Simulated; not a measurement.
Input file for the program:

Input:
```yaml
crystal:
  lattice:
    - [0.0, 2.0226275118, 2.0226275118]
    - [2.0226275118, 0.0, 2.0226275118]
    - [2.0226275118, 2.0226275118, 0.0]
  atoms:
    - { symbol: Al, position: [0.5, 0.5, 0.5] }
    - { symbol: N, position: [0.0, 0.0, 0.0] }
kpoints:
  mp_grid: { grid: [10, 10, 10] }
basis: { xc_grid: 2 }
hamiltonian:
  xc: pbesol
  pseudopotentials: { kind: paw }
scf:
  occupations: { method: fixed }
output:
  optics: { e_range: [0.0, 15.0], de: 0.05, sigma: 0.1, bands: { spectra_wanted_up_to: 12 eV } }
```

Output (shortened):

```
output.optics: the spectra are integrated over the Brillouin zone by k·p interpolation around the k-points, where levels, occupations, output.optics.sigma and …
Pseudopotential: Al, paw, valence charge 3
Pseudopotential: N, paw, valence charge 5
Functional definition: PBEsol
Crystal: 2 atoms, lattice volume = 16.549 Å³
Basis set: ecut = 420 eV, 331 PW (Γ), exchange–correlation on 40×40×40 points (8 copies of the dense FFT grid, shifted against one another)
Bands: 8, of which v1, the nominal top of the filled ones, is band 4 counted from 1 (3 counted from 0)
Symmetry: 48 space group operations
Space group: Fm-3m (ITA 225), of the structure as read, at distance tolerance 2.5e-5 Å
k-points: 47 of 1000
SCF iter   1: F=—  HF=-905.759320 eV  |F-HF|=—  |Δ(HF+E_count)|=         —  Δρ=1.11e-2  dr2=1.94e-2  ethr=1.77e-3  ⟨swp⟩=4.2  Hψ=2296  notcnv=0  defer=71
preconditioner: auto → none
SCF iter   2: F=—  HF=-905.753670 eV  |F-HF|=—  |Δ(HF+E_count)|=   5.65e-3  Δρ=3.77e-3  dr2=1.58e-3  ethr=2.43e-4  ⟨swp⟩=2.7  Hψ=935  notcnv=0  defer=90
SCF iter   3: F=—  HF=-905.753187 eV  |F-HF|=—  |Δ(HF+E_count)|=   4.83e-4  Δρ=8.22e-4  dr2=3.51e-5  ethr=1.97e-5  ⟨swp⟩=2.4  Hψ=608  notcnv=0  defer=84
SCF iter   4: F=—  HF=-905.753190 eV  |F-HF|=—  |Δ(HF+E_count)|=   3.57e-6  Δρ=3.59e-5  dr2=9.39e-8  ethr=4.39e-7  ⟨swp⟩=1.1  Hψ=381  notcnv=0  defer=28
SCF iter   5: F=—  HF=-905.753191 eV  |F-HF|=—  |Δ(HF+E_count)|=   1.08e-6  Δρ=4.01e-6  dr2=4.79e-10  ethr=1.17e-9  ⟨swp⟩=2.4  Hψ=556  notcnv=0  defer=16
SCF iter   6: F=-905.753191 eV  HF=-905.753191 eV  |F-HF|=4.55e-13  |Δ(HF+E_count)|=  2.66e-10  Δρ=2.74e-7  dr2=4.29e-12  ethr=1.00e-12  ⟨swp⟩=3.7  Hψ=1432  notcnv=0
SCF 1 converged in 6 iterations: F = -905.753191 eV  dr2 = 4.29e-12
NSCF: frozen V_eff on 47 k-points
Optics k sum: 0 of 47 k-points
Optics k sum: 3 of 47 k-points
Optics k sum: 5 of 47 k-points
Optics k sum: 8 of 47 k-points
Optics k sum: 10 of 47 k-points
Optics k sum: 12 of 47 k-points
Optics k sum: 15 of 47 k-points
Optics k sum: 17 of 47 k-points
Optics k sum: 19 of 47 k-points
Optics k sum: 22 of 47 k-points
Optics k sum: 24 of 47 k-points
Optics k sum: 26 of 47 k-points
Optics k sum: 29 of 47 k-points
Optics k sum: 31 of 47 k-points
Optics k sum: 33 of 47 k-points
Optics k sum: 36 of 47 k-points
Optics k sum: 38 of 47 k-points
Optics k sum: 40 of 47 k-points
Optics k sum: 43 of 47 k-points
Optics k sum: 45 of 47 k-points
Optics k sum: 47 of 47 k-points
Optics k sum: 0 of 47 k-points
Optics k sum: 3 of 47 k-points
Optics k sum: 5 of 47 k-points
Optics k sum: 8 of 47 k-points
Optics k sum: 10 of 47 k-points
Optics k sum: 12 of 47 k-points
Optics k sum: 15 of 47 k-points
Optics k sum: 17 of 47 k-points
Optics k sum: 19 of 47 k-points
Optics k sum: 22 of 47 k-points
Optics k sum: 24 of 47 k-points
Optics k sum: 26 of 47 k-points
Optics k sum: 29 of 47 k-points
Optics k sum: 31 of 47 k-points
Optics k sum: 33 of 47 k-points
Optics k sum: 36 of 47 k-points
Optics k sum: 38 of 47 k-points
Optics k sum: 40 of 47 k-points
Optics k sum: 43 of 47 k-points
Optics k sum: 45 of 47 k-points
Optics k sum: 47 of 47 k-points
NSCF: frozen V_eff on 1 k-points
NSCF: frozen V_eff on 1 k-points
output.optics: what the bands over the 11 summed would add to eps1, eps2 and the energy-loss function is held between a lower and an upper bound (6 Lanczos …
SCF converged after 6 iterations
Free energy (F): -905.753191 eV
Harris-Foulkes:  -905.753191 eV  (|F-HF|=4.55e-13)
Internal energy: -905.753191 eV  (E = F + TS)
E sigma→0 (E₀):  -905.753191 eV
Fermi energy:    11.123289 eV
--- Per-component energies (eV) ---
  E_band       = 37.956019
  E_kinetic    = 162.370256
  E_local      = -168.401647  (includes V_loc(G=0)·N_el)
  E_nonlocal   = 54.448669
  E_hartree    = 61.045822
  E_xc         = -102.202441
  E_vxc        = -109.543830  (∫ρ·V_xc dr)
  E_paw        = -577.427680  (= ΣΔE_a)
  E_vpaw       = -23.009165  (= ΣTr[D̂ρ^β])
  E_aug_tail   = 0.000094  (compensation charges beyond the density's cutoff)
  E_ewald      = -335.633502
  E_core_change = 0.047238  (= ΣΔE_core)
  E_smearing   =  0.000000  (= −TS)
  E_closure    =  0.000000  (closes the sum)
  Σ components = -905.753191   (vs F -905.753191, Δ=0.00e0)
  [band-id]    e_kinetic+e_local+e_nonlocal+2·e_hartree+e_vxc+e_vpaw+e_augmentation_tail = 37.956022   (vs E_band 37.956019, Δ=2.78e-6)
--- Band table (eV; the first three rows and the last of 47) ---
  k-point 0: bands = ["-6.4001", "11.1233", "11.1233", "11.1233", "16.7518", "23.1021", "23.1021", "23.1021"]
  k-point 1: bands = ["-6.1941", "10.0998", "10.9993", "10.9993", "17.3759", "22.2165", "23.4043", "23.4043"]
  k-point 2: bands = ["-5.5946", "7.9480", "10.6992", "10.6992", "17.9923", "21.7637", "23.6143", "23.6143"]
  k-point 46: bands = ["-1.9730", "4.7888", "6.0620", "7.2782", "18.6649", "20.2747", "22.9763", "23.8693"]
```

Cost: roughly 6 core-seconds on shared cores.

This is a known high-pressure phase of the composition, computed here at zero pressure and temperature. Symmetry was held in the PBEsol relaxation; phonons on a q-mesh show no instability. The volume moved by -16 % from the start of the relaxation.

Potentials: the later of the program's two PAW sets.

The program is a plane-wave DFT code.
